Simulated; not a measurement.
TaS2 (R3m), relaxed and computed with several functionals (plane waves, PAW).

```json
[
 {"functional": "r²SCAN", "a (Å)": "3.336", "c (Å)": "19.163", "V (Å³/atom)": "20.52", "ΔH_f (eV/atom)": "-1.19"},
 {"functional": "PBE+D3(BJ)", "a (Å)": "3.300", "c (Å)": "17.874", "V (Å³/atom)": "18.73", "ΔH_f (eV/atom)": "-1.10"},
 {"functional": "PBE", "a (Å)": "3.341", "c (Å)": "20.963", "V (Å³/atom)": "22.51", "ΔH_f (eV/atom)": "-1.06"}
]
```

Not the usual ambient phase: TaS2, R3m (Ta on 3a, S on 3a, S on 3a). Weakly bound layers, chains or molecules computed without a dispersion correction, so cells and soft constants are ill determined: TaS2, R3m (Ta on 3a, S on 3a, S on 3a) with r²SCAN; TaS2, R3m (Ta on 3a, S on 3a, S on 3a) with PBE. All cells were relaxed under the symmetry of their starts (and spin orders); stability against distortions was not tested throughout. Rows with no word on spin ran without spin polarisation. Scalar-relativistic: spin–orbit coupling is off unless named, which matters more the heavier the elements.

Potentials: the later of the program's two PAW sets.

The program is a plane-wave DFT code.

Formation energies count from the lowest solids of the elements computed at the same level, not from gases.
